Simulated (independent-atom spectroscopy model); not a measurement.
# Electron-excited X-ray lines of Th₂In₃Sn₃

Material: Th₂In₃Sn₃, density 9.079 g/cm³ (from a DFT-relaxed cell). Calculated thin-foil intensities (RBEB ionisation, xraylib yields and rates) for an ideal detector. Only a fixed set of main lines is modelled (Kα, Kβ; from Sc Lℓ, Lη, Lα, Lβ1-4,6,15, Lγ1-3; from Gd Mα and Mβ, which are rough), and Siegbahn partners within 80 eV are merged at their weighted mean. Lines under 0.5 % are left out.

Input settings:

```yaml
task: "edx"
elements: ["Th", "In", "Sn"]
counts: [2, 3, 3]
density: 9.079   # g/cm^3
beam_energy: 300.0   # keV
range_end: 20   # keV
```

Conditions: 300 keV beam, spectrum up to 20 keV.

Peaks as energy (keV) (assignment, relative intensity): 2.905 (In Lℓ, 3.1), 2.996 (Th Mα1,2, 100.0), 3.045 (Sn Lℓ, 3.0), 3.112 (In Lη, 0.95), 3.147 (Th Mβ, 58.5), 3.272 (Sn Lη, 0.98), 3.286 (In Lα1,2, 83.5), 3.443 (Sn Lα1,2, 80.3), 3.487 (In Lβ1, 32.7), 3.559 (In Lβ3,4, 8.5), 3.608 (In Lβ6, 0.62), 3.663 (Sn Lβ1, 34.0), 3.714 (In Lβ2,15, 9.2), 3.734 (Sn Lβ3,4, 14.2), 3.792 (Sn Lβ6, 0.61), 3.905 (Sn Lβ2,15, 9.5), 3.922 (In Lγ1, 3.7), 4.132 (Sn Lγ1, 4.1), 4.160 (In Lγ2,3, 1.6), 4.376 (Sn Lγ2,3, 2.8), 11.118 (Th Lℓ, 3.1), 12.809 (Th Lα2, 5.3), 12.968 (Th Lα1, 46.7), 14.970 (Th Lβ6, 0.79), 15.619 (Th Lβ2,15, 10.7), 15.641 (Th Lβ4, 2.3), 16.202 (Th Lβ1, 16.9), 16.426 (Th Lβ3, 2.1), 18.980 (Th Lγ1, 3.8), 19.304 (Th Lγ2, 0.62), 19.505 (Th Lγ3, 0.64).

Question: How do the shares of the listed intensity compare with the atomic fractions?

Answer: Th: 46.2 % of the intensity, 25.0 % of the atoms; Sn: 27.4 % of the intensity, 37.5 % of the atoms; In: 26.4 % of the intensity, 37.5 % of the atoms. Ionisation cross sections and fluorescence yields differ from line to line.
